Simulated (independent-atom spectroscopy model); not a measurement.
Model calculation of the refractive index n = 1 − δ + i β from Henke atomic scattering factors, independent atoms; the tables cover 30 eV to 30 keV.

The intended calculation: Li₃Mn₂NiO₆, density 4.28 g/cm³, photon energy 929.7 eV.

Problem. This was typed. What does the program do?

```yaml
formula: Li3Mn2NiO6
density: 0.428   # g/cm3
photon_energy: 929.7   # eV
```

Solution. It runs and returns δ = 8.425e-05, β = 3.617e-05. The density was typed ten times too small, and δ and β scale with it. The sound input gives δ = 8.425e-04 and β = 3.617e-04.
